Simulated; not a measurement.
How far is this SnPb₂Se₃ from the hull?

All numbers below come from DFT PBE, scalar-relativistic, plane waves, PAW. Settings: cutoff 420 eV, Γ-centred meshes spaced at most about 0.3 Å⁻¹ (2π included), Gaussian smearing. No spin polarisation.

Energies over the elements count from the elements' standard structures at the same level, with no fitted energy shifts. The references include grey tin.

These are static total energies at zero pressure. No dispersion correction is applied, so the spacing and binding between layers, chains or molecules are poorly described (SnPb2Se3 Cmcm, SnSe Pnma). These runs have no spin–orbit coupling, which can matter for Pb. The reference form of Se is held partly by dispersion forces, which this level lacks.

The competitors are the elements and 7 reference phases of this chemical system (from databases or known types: PbSe, Sn3Pb, Sn3Se, SnPb, SnPb3, SnSe, SnSe2), relaxed at the same level; other known phases may be missing.

The candidate was reached from: Pb/Sn ordered on a cell of SnSe.

```
CELL_PARAMETERS angstrom
6.48898 -6.16116 0.00000
6.48898 6.16116 0.00000
0.00000 0.00000 4.42272
ATOMIC_POSITIONS crystal
Sn 0.13291 0.86709 0.25000
Sn 0.86709 0.13291 0.75000
Pb 0.80190 0.53542 0.25000
Pb 0.46458 0.19810 0.25000
Pb 0.53542 0.80190 0.75000
Pb 0.19810 0.46458 0.75000
Se 0.02588 0.30012 0.25000
Se 0.69988 0.97412 0.25000
Se 0.35640 0.64360 0.25000
Se 0.30012 0.02588 0.75000
Se 0.97412 0.69988 0.75000
Se 0.64360 0.35640 0.75000
```

The lowest competing mixture at this composition:

```
phase      space group             source  share of atoms  ΔE_f (eV/atom)
 PbSe  Fm-3m (No. 225)  Materials Project          0.6667          -0.565
 SnSe    Pnma (No. 62)                COD          0.3333          -0.439
```

**Question.** What are the hull's energy here, the candidate's formation energy and its margin?

**Answer.** The hull lies at -0.523 eV/atom, the weighted sum of the last column. The candidate has -0.482 eV/atom, which is 41 meV/atom above it. The candidate matches no cell in the subsets of the Crystallography Open Database and the Materials Project at hand. Checks: imaginary modes on a 1×1×2 q mesh (to 34i cm⁻¹). So it is a saddle point, neither stable nor metastable.
